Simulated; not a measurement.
Simulated powder pattern, Fe Kα, λ = 1.93735 Å (kinematic, ideal powder, no thermal factors, no anomalous dispersion; the 30 strongest lines at most, above 1 %, up to 2θ = 90°):

```json
[
 {"2θ (°)": "37.52", "I/Imax (%)": "21"},
 {"2θ (°)": "43.60", "I/Imax (%)": "100"},
 {"2θ (°)": "63.37", "I/Imax (%)": "70"},
 {"2θ (°)": "76.03", "I/Imax (%)": "10"},
 {"2θ (°)": "80.07", "I/Imax (%)": "25"}
]
```

The pattern belongs to a structure relaxed with r²SCAN (plane waves, PAW).

Q: Which of these materials gives this?
A. MoPt, rock salt
B. GaN, rock salt
C. MoRu3, Cu3Au type
D. MgS, rock salt

A: A, MoPt, rock salt

Q: Give the lattice parameters.

A: a = 5.216 Å.

Space group Fm-3m (rock salt). The start of the workflow was typed in or built on a structure type; neither database checked (COD, Materials Project) lists it. Its standing as an ambient phase is unchecked. The cell was relaxed with r²SCAN under the symmetry of its start; whether a distortion lowers the energy is not shown. The run is not spin-polarised. The volume moved by 16 % from the start of the relaxation. Its formation energy is positive at this level, so the cell may be metastable or incomplete. Spin–orbit coupling is left out wherever it is not named.

Potentials: the earlier of the program's two PAW sets.
